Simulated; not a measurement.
According to plane-wave PAW PBEsol, CdTe in the wurtzite structure (P6_3mc) relaxes to a = 4.583 Å, c = 7.515 Å. Cd has 4 nearest neighbours from 2.81 Å (tetrahedral); Te has 4 nearest neighbours from 2.81 Å (tetrahedral). Against the elements it lies at -0.38 eV/atom, with no fitted shifts.

It is gapped at this level: 0.69 eV (direct). The valence maximum lies at Γ and the conduction minimum at Γ. The electron mass is 0.056, 0.061, 0.061 mₑ (principal values).

The first step of the workflow began from a Materials Project structure, measured or hypothetical; the Crystallography Open Database copy checked does not list it. It is not the phase usual at ambient conditions (space group No. 216). Symmetry was held in the PBEsol relaxation; its stability against distortions is not shown here. The references are the lowest solids computed at this level, not always the standard phases. Spin–orbit coupling is left out wherever it is not named.

Potentials: the later of the program's two PAW sets.
